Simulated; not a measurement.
## Calculated quadrupolar parameters for MgV2PbO2F8

The cell is a computed structure from the Materials Project (it need not be an observed phase) whose atoms were relaxed with PBE, the cell held.

```
CELL_PARAMETERS angstrom
5.47101 0.00000 0.00000
-2.67485 6.07410 0.00000
-0.75668 -2.51205 7.30068
ATOMIC_POSITIONS crystal
Mg 0.00000 0.00000 0.50000
V 0.38834 0.70934 0.28482
V 0.61166 0.29066 0.71518
Pb 0.00000 0.00000 0.00000
O 0.28577 0.43607 0.18186
O 0.71423 0.56393 0.81814
F 0.27717 0.83369 0.11616
F 0.72283 0.16631 0.88384
F 0.76024 0.89432 0.24775
F 0.23976 0.10568 0.75225
F 0.62256 0.79408 0.51936
F 0.37744 0.20592 0.48064
F 0.11827 0.74476 0.41014
F 0.88173 0.25524 0.58986
```

Atoms are numbered from 1 in the order listed; like atoms form one site, named after its first atom.

Level of theory: DFT, PBE, plane waves and PAW, scalar-relativistic, collinear spin, 420 eV cutoff, Γ-centred 4×4×3 k-points, Fermi–Dirac smearing 0.02 eV. Start moments as typed (μB): 0 1 -1 0 0 0 0 0 0 0 0 0 0 0 by atom.

C_Q = eQV_zz/h, which is 24.18 MHz for Q = 1 b and V_zz = 10²¹ V/m²; η = (V_xx − V_yy)/V_zz.

²⁵Mg: I = 5/2, Q = 199.4 mb; ⁵¹V: I = 7/2, Q = -52.00 mb; 17O: I = 5/2, Q = -25.58 mb. Q values from Pyykkö, Mol. Phys. 116, 1328 (2018).

Task: Give the quadrupolar parameters of the distinct sites.

Result: 

| site | atoms (order as listed) | first shell | V_zz (10²¹ V/m²) | η | C_Q (MHz) |
| --- | --- | --- | --- | --- | --- |
| Mg | 1 | 6 F at 2.01–2.03 Å | 1.33 | 0.99 | 6.40 |
| V | 2, 3 | 1 O at 1.61 Å, 4 F at 1.89–2.00 Å | 6.28 | 0.59 | -7.90 |
| Pb | 4 | 4 F at 2.43–2.52 Å, 2 O at 2.58 Å | -15.19 | 0.37 | – |
| O | 5, 6 | 1 V at 1.61 Å; also 1 Pb at 2.58 Å | -1.05 | 0.88 | 0.649 |
| F7 | 7, 8 | 1 V at 1.89 Å, 1 Pb at 2.43 Å, angle 153° | 9.94 | 0.22 | – |
| F9 | 9, 10 | 1 V at 2.00 Å, 1 Mg at 2.02 Å, angle 102°; also 1 Pb at 2.52 Å | 7.40 | 0.68 | – |
| F11 | 11, 12 | 1 V at 1.93 Å, 1 Mg at 2.01 Å, angle 105° | 7.63 | 0.21 | – |
| F13 | 13, 14 | 1 V at 1.90 Å, 1 Mg at 2.03 Å, angle 136° | 9.77 | 0.41 | – |

At V V_zz points along its shortest bond, to O (within 8°). At F7 V_zz points along the shorter of its two bonds, to V (within 7°). At F13 V_zz runs parallel to the line that joins its two neighbours (within 11°).

Pb, F have no stable isotope with a ground-state quadrupole moment in the table, so no C_Q is given.

Spin–orbit coupling is left out, which by the program's warning shifts gradients at and beside heavy atoms such as Pb by some per cent, and by up to a factor of two. The magnetic order is the one that the run reached from its start moments, not necessarily the measured one. Where η is near 1 the sign of V_zz means little.

The run took 3.3 min of wall time (3.3 min of CPU time) and 1 GiB at its peak, on 1 thread of Arm Neoverse V2 (aarch64; 8 cores open to the job, memory cap 3.0 GiB, no GPU), a shared host with a load of 0.3 a core.
